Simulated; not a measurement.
The relaxed structure here is a generated cell of Pd: the first start was made by placing the elements on the sites of a structure type, and the end was not matched to a known phase here, so it may be hypothetical. Known forms of Pd include space group No. 225.

A relaxed structure of Pd. Space group P6/mmm (No. 191). Method: r2SCAN (plane waves to 500 eV, PAW, scalar-relativistic).

```cif
data_Pd3
_chemical_formula_sum 'Pd3'
_space_group_name_H-M_alt 'P 1'
_space_group_IT_number 1
_cell_length_a 4.47302
_cell_length_b 4.47302
_cell_length_c 2.64934
_cell_angle_alpha 90.000
_cell_angle_beta 90.000
_cell_angle_gamma 120.000
loop_
_space_group_symop_operation_xyz
  'x, y, z'
loop_
_atom_site_label
_atom_site_type_symbol
_atom_site_fract_x
_atom_site_fract_y
_atom_site_fract_z
_atom_site_occupancy
Pd1 Pd 0.00000 0.00000 0.00000 1
Pd2 Pd 0.33333 0.66667 0.50000 1
Pd3 Pd 0.66667 0.33333 0.50000 1
```

- Volume per atom: 15.30 Å³
- Band gap: no gap (metallic)
- Density of states at the Fermi level: about 2.0 states/eV/atom (0.05 eV Fermi–Dirac broadening, 12×12×17 k-mesh)
- Shortest distances: Pd–Pd 2.58 Å
- k-mesh: 12×12×17

The final calculation was run without spin polarisation, so it does not show whether a magnetic state lies lower.

The run could not lose the symmetry of its start: the end is stationary, and may be a saddle point rather than a minimum.

All atoms sit on sites fixed by symmetry, so only the cell could relax.
